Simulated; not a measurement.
Relaxed-ion elastic tensor of CeS (rock salt, space group No. 225) in GPa (Voigt order), PBEsol in a plane-wave PAW code; density 6.51 g/cm³, 21.97 Å³ per atom.

```csv
,1,2,3,4,5,6
1,263,14.1,14.1,0.0,0.0,0.0
2,14.1,263,14.1,0.0,0.0,0.0
3,14.1,14.1,263,0.0,0.0,0.0
4,0.0,0.0,0.0,25.0,0.0,0.0
5,0.0,0.0,0.0,0.0,25.0,0.0
6,0.0,0.0,0.0,0.0,0.0,25.0
```

Q: Is the crystal mechanically stable?

A: Yes: the smallest eigenvalue of C is 25.0 GPa.

Q: Work out the Voigt, Reuss and Hill averages.

A: K_V = 97.2, K_R = 97.2, K_H = 97.2; G_V = 64.8, G_R = 36.8, G_H = 50.8 GPa.

Q: Give Young's modulus, Poisson's ratio, Pugh's ratio and the universal anisotropy index.

A: E = 9KG/(3K + G) = 130 GPa; ν = 0.28; K/G = 1.91 (ductile by the Pugh limit of 1.75); A_U = 5G_V/G_R + K_V/K_R − 6 = 3.81.

Q: Estimate the sound speeds and the Debye temperature.

A: v_l = √((K + 4G/3)/ρ) = 5030 m/s, v_t = √(G/ρ) = 2790 m/s, mean 3110 m/s; Θ = (h/k)(3n/4πV)^(1/3) v_m = 331 K.

Q: Give the Zener ratio and Young's modulus along [100], [110] and [111].

A: A = 2C44/(C11 − C12) = 0.20; 1/E = S11 − 2(S11 − S12 − S44/2)Γ with Γ = 0, 1/4, 1/3 gives 262, 84.7, 69.1 GPa.

Space group Fm-3m (rock salt). The workflow started from an entry of the Crystallography Open Database (COD). Its standing as an ambient phase is unchecked. Symmetry was held in the PBEsol relaxation; whether a distortion lowers the energy is not shown. The workflow began spin-polarised and lost its moments, whereas real CeS has localised 4f moments: these constants belong to a non-magnetic state with delocalised 4f electrons and may be far from those of the real material. The cell computed holds one magnetic atom, so no antiferromagnetic order was within reach. The 4f shell is in the valence. No Hubbard U is applied. As this level gives no gap, shear constants depend on the k-mesh and smearing (Fermi–Dirac, 0.1 eV here). On the denser mesh and wider smearing of the elastic run this cell carries a stress of 0.7 GPa. Scalar-relativistic: spin–orbit coupling is off unless named, which matters more the heavier the elements.

Potentials: the later of the program's two PAW sets.
